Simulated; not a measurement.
A starting guess for GeB2W2:

```yaml
crystal:
  lattice:
    - [2.94840, 0.00000, 0.00000]
    - [-1.47420, 2.55339, 0.00000]
    - [0.00000, 0.00000, 7.59860]
  atoms:
    - { symbol: W, position: [0.33333, 0.66667, 0.69940] }
    - { symbol: W, position: [0.33333, 0.66667, 0.30060] }
    - { symbol: Ge, position: [0.00000, 0.00000, 0.00000] }
    - { symbol: B, position: [0.00000, 0.00000, 0.50000] }
    - { symbol: B, position: [0.66667, 0.33333, 0.50000] }
```

Task: What pressure and largest force component does DFT-r²SCAN with PAW potentials find here?

Result: 9.9 GPa and 2.04 eV/Å.

Task: Cell and atoms are relaxed under the start's symmetry. What changes?

Result: The volume grows by 0.7 % and the energy changes by -164 meV/atom; space group P-6m2. Structure at the end of this first relaxation, on a coarse k-mesh:
```yaml
crystal:
  lattice:
    - [3.13309, 0.00000, 0.00000]
    - [-1.56655, 2.71334, 0.00000]
    - [0.00000, 0.00000, 6.77554]
  atoms:
    - { symbol: W, position: [0.33333, 0.66667, 0.71780] }
    - { symbol: W, position: [0.33333, 0.66667, 0.28220] }
    - { symbol: Ge, position: [0.00000, 0.00000, 0.00000] }
    - { symbol: B, position: [0.00000, 0.00000, 0.50000] }
    - { symbol: B, position: [0.66667, 0.33333, 0.50000] }
```

The start of the workflow was typed in or built on a structure type; neither database checked (COD, Materials Project) lists it. Whether it is the stable phase at ambient conditions was not checked. The r²SCAN relaxation kept the symmetry of its start; its stability against distortions is not shown here. The run is not spin-polarised. Spin–orbit coupling is left out wherever it is not named.

Potentials: the earlier of the program's two PAW sets. The files were generated under PBE; for other functionals the program regenerates the frozen cores, and for LDA and PBEsol the local potential too.
